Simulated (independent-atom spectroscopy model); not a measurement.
k-ratios are calculated against notional pure-element standards by Monte Carlo with 8000 tracks; absorption is included, secondary fluorescence is not, and H to Be give no line.

Task: At 20 keV and take-off angle 40° a compound of density 5.955 g/cm³ gives the k-ratios Cm Mα 0.594, Cl Kα 0.277. It holds only these elements. What is its simplest formula?

Result: The composition follows by iterating the matrix correction: CmCl₃, with mass fractions Cm 69.9 %, Cl 30.1 %. The matrix corrections, mass fraction over k-ratio, are Cm 1.18, Cl 1.09; the escaping fractions of the generated X-rays are Cm 0.75, Cl 0.70.

Run: 3.2 s of CPU time on 1 thread of Intel(R) Xeon(R) Processor @ 2.60GHz (shared host), peak memory 0.87 GiB. The time includes the standards where they had not yet been cached.
